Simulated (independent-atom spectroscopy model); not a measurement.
HoBi₂BrO₄: ion backscattering

Material: HoBi₂BrO₄, density 8.825 g/cm³ (from a cell in the Crystallography Open Database). Calculated for a thin film: kinematic factor at the mean atomic weight, Rutherford cross section in the laboratory frame with L'Ecuyer screening, area = atoms × cross section. Energy loss, isotope splitting and nuclear resonances are left out, resolution is ideal, and atoms about as light as the ion give no peak.

Conditions: 2 MeV ⁴He ions, scattering angle 165°.

| energy (keV) | assignment | relative intensity | kinematic factor | cross section (b/sr) |
| --- | --- | --- | --- | --- |
| 732 | O | 1.7 | 0.3659 | 0.0757 |
| 1642 | Br | 9.0 | 0.8211 | 1.63 |
| 1818 | Ho | 32.7 | 0.9090 | 5.93 |
| 1855 | Bi | 100.0 | 0.9275 | 9.07 |

Question: How do the shares of the listed intensity compare with the atomic fractions?

Answer: Bi: 69.8 % of the intensity, 25.0 % of the atoms; Ho: 22.8 % of the intensity, 12.5 % of the atoms; Br: 6.3 % of the intensity, 12.5 % of the atoms; O: 1.2 % of the intensity, 50.0 % of the atoms. The Rutherford cross section grows roughly as Z².
